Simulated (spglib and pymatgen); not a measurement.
The cell below is in an arbitrary setting: basis, origin, orientation and order of atoms are not standard.

```
ScPd
1.0
    3.29947     0.00000     3.29947
    0.00000     3.29947     0.00000
   -3.29947    -3.29947     3.29947
Pd Sc
2 2
Direct
  0.09236   0.56432   0.16919
  0.59236   0.06432   0.66919
  0.09236   0.56432   0.66919
  0.59236   0.06432   0.16919
```

**Question.** What is the symmetry of this crystal? Give space group, standard cell and sites.

**Answer.** Cubic, point group m-3m, Pearson symbol cP2, CsCl type structure; the primitive cell holds 2 atoms. Sites, in one of the equivalent choices of origin:

Space group Pm-3m (No. 221); a = 3.299 Å, b = 3.299 Å, c = 3.299 Å, α = 90.00°, β = 90.00°, γ = 90.00°

| atom | site | symmetry | x | y | z |
|---|---|---|---|---|---|
| Sc | 1b | m-3m | 0.5000 | 0.5000 | 0.5000 |
| Pd | 1a | m-3m | 0.0000 | 0.0000 | 0.0000 |

Coordinates from mp-2781 of the Materials Project (computed, not measured). Analysis: spglib and pymatgen, 0.01 Å.
